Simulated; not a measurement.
IrW:
```
IrW
1.0
    3.12156     0.00000     0.00000
    0.00000     3.12156     0.00000
    0.00000     0.00000     3.12156
Ir W
1 1
Direct
  0.00000   0.00000   0.00000
  0.50000   0.50000   0.50000
```

Relaxed with PBEsol. Special points in fractions of this cell's reciprocal vectors: Γ (0.000, 0.000, 0.000); X (0.000, 0.500, 0.000); M (0.500, 0.500, 0.000); R (0.500, 0.500, 0.500).

Question: List the band energies nearest the Fermi level at these points for the unnamed program at the PBEsol level (PAW).

Answer: In eV from the Fermi level; about four levels below and three above (degenerate sets whole), none deeper than 8.9 eV; points with the same levels are listed once.

```csv
k,below,above
Γ,-6.87 -6.87 -3.14 -3.14 -3.14,0.51 0.51 3.41 3.41 3.41
X,-3.07 -3.07 -1.88 -0.96 -0.96,0.14 1.22 3.36
M,-0.58 -0.56 -0.06 -0.06,1.00 2.96 3.99 3.99
R,-3.78 -3.78 -3.78 -0.46 -0.46,3.13 3.13 4.20
```

Space group Pm-3m (CsCl type). The start of the workflow was typed in or built on a structure type; neither database checked (COD, Materials Project) lists it. COD files the formula under space group No. 51, so this cell is another polymorph or a model. Its standing as an ambient phase is unchecked. Symmetry was held in the PBEsol relaxation. At this level the phase is dynamically unstable (imaginary phonons). The run is not spin-polarised. Its formation energy is positive at this level, so the cell may be metastable or incomplete. Spin–orbit coupling is left out wherever it is not named.

Potentials: the earlier of the program's two PAW sets. The files were generated under PBE; for other functionals the program regenerates the frozen cores, and for LDA and PBEsol the local potential too.
